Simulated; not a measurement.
## YInAu: vacancy hop by nudged elastic band

The input file (plane waves):

```yaml
crystal:
  lattice:
    - [3.81051723, 6.60000944, 0.0]
    - [-3.810518, 6.60000989, 0.0]
    - [0.0, 0.0, 7.742916]
  atoms:
    - { symbol: Au, position: [0.33112815, 0.33239994, 0.0021341] }
    - { symbol: Au, position: [0.66592507, 0.66427152, -4.556e-05] }
    - { symbol: "Y", position: [0.58433434, 0.41454351, 0.24795573] }
    - { symbol: "Y", position: [0.41172319, 0.00053923, 0.24798076] }
    - { symbol: "Y", position: [-0.00575518, 0.58345871, 0.24891011] }
    - { symbol: In, position: [0.24400216, 0.75735074, -0.00042726] }
    - { symbol: In, position: [0.75412545, -0.00070333, -0.00218759] }
    - { symbol: In, position: [-0.00549382, 0.24608853, -0.00089798] }
    - { symbol: Au, position: [0.32898392, 0.33612776, 0.50033172] }
    - { symbol: Au, position: [0.66846844, 0.66152146, 0.49965289] }
    - { symbol: "Y", position: [0.58577693, 0.40896461, 0.74849633] }
    - { symbol: "Y", position: [0.41895294, -0.00455996, 0.74702195] }
    - { symbol: "Y", position: [-0.00103792, 0.58329834, 0.75141175] }
    - { symbol: Au, position: [5.295e-05, 0.00223202, 0.75225305] }
    - { symbol: In, position: [0.24588725, 0.7505789, 0.49896329] }
    - { symbol: In, position: [0.75524245, -0.0019345, 0.50731346] }
    - { symbol: In, position: [0.00184415, 0.24439021, 0.49491002] }
kpoints:
  mp_grid: { grid: [2, 2, 2] }
magnetization:
  spin_polarized: false
scf:
  occupations: { method: gaussian, width: 0.1 }
hamiltonian:
  pseudopotentials: { kind: paw }
  xc: pbe
basis:
  ecutwfc: 420
neb:
  images: 5
  relax_end_points: true
  climbing: true
  f_tol: 0.1
  max_iterations: 40
  order_check: false
  final_atoms:
    - { symbol: Au, position: [0.33112815, 0.33239994, 0.0021341] }
    - { symbol: Au, position: [0.66592507, 0.66427152, -4.556e-05] }
    - { symbol: "Y", position: [0.58433434, 0.41454351, 0.24795573] }
    - { symbol: "Y", position: [0.41172319, 0.00053923, 0.24798076] }
    - { symbol: "Y", position: [-0.00575518, 0.58345871, 0.24891011] }
    - { symbol: In, position: [0.24400216, 0.75735074, -0.00042726] }
    - { symbol: In, position: [0.75412545, -0.00070333, -0.00218759] }
    - { symbol: In, position: [-0.00549382, 0.24608853, -0.00089798] }
    - { symbol: Au, position: [0.32898392, 0.33612776, 0.50033172] }
    - { symbol: Au, position: [0.66846844, 0.66152146, 0.49965289] }
    - { symbol: "Y", position: [0.58577693, 0.40896461, 0.74849633] }
    - { symbol: "Y", position: [0.41895294, -0.00455996, 0.74702195] }
    - { symbol: "Y", position: [-0.00103792, 0.58329834, 0.75141175] }
    - { symbol: Au, position: [0.00045671, -0.0027204, 1.24805868] }
    - { symbol: In, position: [0.24588725, 0.7505789, 0.49896329] }
    - { symbol: In, position: [0.75524245, -0.0019345, 0.50731346] }
    - { symbol: In, position: [0.00184415, 0.24439021, 0.49491002] }
```

Run with:

```bash
dft run input.yaml --threads 4 --pin off --max-ram 8192MiB --backend cpu --events-out ev --progress --plain --runs-dir out
```

Origin of the cell: a database entry, scaled a little.

The cell is 1×1×2 cells of YInAu with one Au taken out; atom 14 (Au) hops into the empty site, 3.84 Å away before the end points are relaxed. All atoms were shaken by about 0.02 Å first.

Output (shortened):

```
Warning: neb: disabling space-group detection — the band's intermediate images generally break the endpoint symmetry, so no spatial operation reduces the k-mesh or symmetrises the density, ex […]
Pseudopotentials: kind: paw
Pseudopotential: Au, paw, valence charge 19, recommended cutoff 420 eV (normal), Au.paw
Pseudopotential: Y, paw, valence charge 11, recommended cutoff 420 eV (normal), Y.paw
Pseudopotential: In, paw, valence charge 13, recommended cutoff 420 eV (normal), In.paw
Functional definition: PBE
  exchange = pbe_x(kappa = kappa, mu = beta*pi^2/3)
  correlation = pbe_c(beta = beta)
parallel-image band execution: 4 concurrent image workers
NEB image 0
Crystal: 17 atoms, lattice volume = 389.460 Å³
Basis set: ecut = 420 eV, 7579 PW (Γ), exchange–correlation on 108×108×108 points (8 copies of the dense FFT grid, shifted against one another)
[… 9 lines left out …]
Initial density: superposition of atomic densities (neutral atoms: chi_scale 0, normalization atom), corrected by the library's trained network
Functional: x = pbe(κ = 0.804, μ = 0.219515), c = pbe(β = 0.066725)
SCF iter   1: F=—  HF=-122437.327790 eV  Δρ=2.74e-3  dr2=4.45e-2  defer=3
SCF iter   2: F=—  HF=-122437.332302 eV  Δρ=1.70e-3  dr2=1.88e-2  defer=3
SCF iter   3: F=—  HF=-122437.331096 eV  Δρ=3.30e-4  dr2=7.36e-4  defer=3
[… 2 lines left out …]
SCF iter   6: F=—  HF=-122437.331122 eV  Δρ=1.74e-5  dr2=2.71e-6  defer=3
SCF iter   7: F=—  HF=-122437.331122 eV  Δρ=6.72e-6  dr2=5.16e-7  defer=3
SCF iter   8: F=-122437.331122 eV  HF=-122437.331122 eV  Δρ=2.38e-6  dr2=6.47e-8
NEB iter   1: max|band force component| = 3.544e1 eV/Å  barrier→ = 24.7095 eV  barrier← = 24.7096 eV  Δτ_max = 0.2000 Å  (61 SCF iters)
NEB iter   2: max|band force component| = 1.499e1 eV/Å  barrier→ = 10.4259 eV  barrier← = 10.4260 eV  Δτ_max = 0.1527 Å  (43 SCF iters)
NEB iter   3: max|band force component| = 6.049e0 eV/Å  barrier→ = 5.8828 eV  barrier← = 5.8828 eV  Δτ_max = 0.1711 Å  (42 SCF iters)
NEB iter   4: max|band force component| = 2.233e0 eV/Å  barrier→ = 3.9448 eV  barrier← = 3.9449 eV  Δτ_max = 0.1092 Å  (41 SCF iters)
NEB iter   5: max|band force component| = 3.794e-1 eV/Å  barrier→ = 3.4619 eV  barrier← = 3.4620 eV  CI = image 3  Δτ_max = 0.0447 Å  (40 SCF iters)
NEB iter   6: max|band force component| = 6.768e-2 eV/Å  barrier→ = 3.4254 eV  barrier← = 3.4255 eV  CI = image 3  Δτ_max = 0.0000 Å  (35 SCF iters)
--- NEB band (7 images, 6 band iterations, 262 SCF iterations, 54 more in tests of the images' electronic states and relaxations of end points) ---
  forward barrier  = 3.425402 eV
  backward barrier = 3.425487 eV
  lagrangian_above_aufbau_ev (what the smearing adds, to first order; not taken off the barriers): saddle image -0.025882 eV, end points -0.019329 and -0.019538 eV
  climbing image's point = of an order that was not read
  energies are F+E_penalty+E_count in eV, relative to image 0
  image     s (Å)  Δ vs image 0  max|band force component| (eV/Å)
      0    0.0000      0.000000                                 —
      1    0.8182      0.858442                          4.570e-2
      2    1.6361      2.321223                          6.164e-2
  *   3    2.4543      3.425402                          6.768e-2
      4    3.2717      2.321744                          6.153e-2
      5    4.0889      0.859822                          4.408e-2
      6    4.9064     -0.000085                                 —
```

The converged band:

```
image  path over all atoms (Å)  ΔF (eV)  Au x      y  z (Å)
    0                     0.00    0.000  0.00  -0.01   5.80
    1                     0.82    0.858  0.00  -0.01   6.34
    2                     1.64    2.321  0.00  -0.01   7.00
    3                     2.45    3.425  0.00  -0.02   7.74
    4                     3.27    2.322  0.00  -0.02   8.48
    5                     4.09    0.860  0.00  -0.02   9.14
    6                     4.91    0.000  0.00  -0.02   9.67
```

Highest image (3), forces in eV/Å:

```xyz
17
Lattice="3.811 6.600 0.000 -3.811 6.600 0.000 0.000 0.000 7.743" Properties=species:S:1:pos:R:3:forces:R:3 pbc="T T T" image=3
Au    0.002    4.385   -0.002    0.001    0.000   -0.001
Au    0.002    8.784   -0.005    0.001   -0.001   -0.001
Y     1.016    6.585    1.944   -0.004    0.000   -0.024
Y     1.400    2.406    1.944    0.002    0.004   -0.024
Y    -2.411    4.163    1.944    0.002   -0.004   -0.025
In   -1.336    6.584   -0.003    0.017    0.001    0.001
In    2.576    4.443   -0.004   -0.010   -0.013    0.000
In   -1.235    2.127   -0.004   -0.010    0.013    0.000
Au    0.002    4.385    3.867    0.000    0.000    0.000
Au    0.002    8.785    3.870    0.000    0.000    0.000
Y     1.017    6.584    5.792   -0.004    0.000    0.024
Y     1.399    2.406    5.791    0.002    0.003    0.024
Y    -2.410    4.164    5.791    0.002   -0.004    0.025
Au    0.001   -0.015    7.740    0.000    0.000    0.000
In   -1.889    6.585    3.867    0.068    0.000    0.000
In    2.852    4.922    3.867   -0.034   -0.059    0.001
In   -0.958    1.647    3.867   -0.034    0.058    0.001
```

Barrier of this path: 3.43 eV forwards, 3.43 eV backwards, after 6 band iterations.

Caveats: no moments, though an odd count or open d shells may carry them; no spin-orbit coupling, though heavy elements are present; the k mesh is coarse if the cell is a metal; a small cell with a neutral vacancy and no spin, whose shape can make like sites unlike; the cell is held at a rescaled volume, and strain moves barriers; the hop was drawn among near neighbours and need not be the easiest path; few images and a loose tolerance, and neither the top nor the ends were tested for their order.

It ran for 7.1 min on 4 threads of Arm Neoverse V1 (shared host), peak memory 2.9 GiB, from the program's own first density.
